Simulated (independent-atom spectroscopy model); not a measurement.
**Ru: electron backscattering and penetration**

Material: Ru, density 12.41 g/cm³ (nominal value). Simulated by single-scattering Monte Carlo in a thick homogeneous target (6000 tracks per energy, so values carry statistical noise): Dirac partial-wave elastic cross sections of free atoms and continuous slowing down by the Joy-Luo formula, without straggling or secondary electrons. Tracks are followed down to 3 % of the beam energy or 100 eV, whichever is larger.

Beam tilt 60° from the normal.

| beam (keV) | backscatter coefficient | mean exit energy / beam energy | depth holding 99 % of tracks (nm) | median deposition depth (nm) | radius holding 90 % of exits (nm) |
| --- | --- | --- | --- | --- | --- |
| 3 | 0.54 | 0.76 | 37 | 8.4 | 22 |
| 15 | 0.56 | 0.80 | 440 | 110 | 250 |
| 30 | 0.57 | 0.81 | 1300 | 360 | 750 |

Run: 1.3 s of CPU time on 1 thread of Intel(R) Xeon(R) Processor @ 2.60GHz (shared host), peak memory 0.87 GiB.
